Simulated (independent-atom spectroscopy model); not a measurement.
# CsPH₂O₄: microprobe k-ratios

Material: CsPH₂O₄, density 3.253 g/cm³ (from a cell in the Crystallography Open Database). Simulated microprobe data: single-scattering Monte Carlo (8000 tracks, Dirac elastic cross sections, Joy-Luo stopping), k-ratios against notional pure-element standards, absorption on the way out, no fluorescence or Coster-Kronig feeding. H to Be give no line. Absorption of lines under 1 keV comes from tables that are poor there, so their k-ratios are uncertain by tens of per cent; lines near an edge of the matrix are ill-defined too.

Beam 20 keV at normal incidence, take-off angle 52.5°.

| line | mass share (%) | k-ratio | k / mass fraction | escaping fraction | mean depth (nm) |
| --- | --- | --- | --- | --- | --- |
| Cs Lα | 57.8 | 0.494 | 0.85 | 0.92 | 770 |
| P Kα | 13.5 | 0.0982 | 0.73 | 0.62 | 850 |
| O Kα | 27.8 | 0.0632 | 0.23 | 0.11 | 920 |

Run: 0.91 s of CPU time on 1 thread of Intel(R) Xeon(R) Processor @ 2.60GHz (shared host), peak memory 0.87 GiB. The time includes the standards where they had not yet been cached.
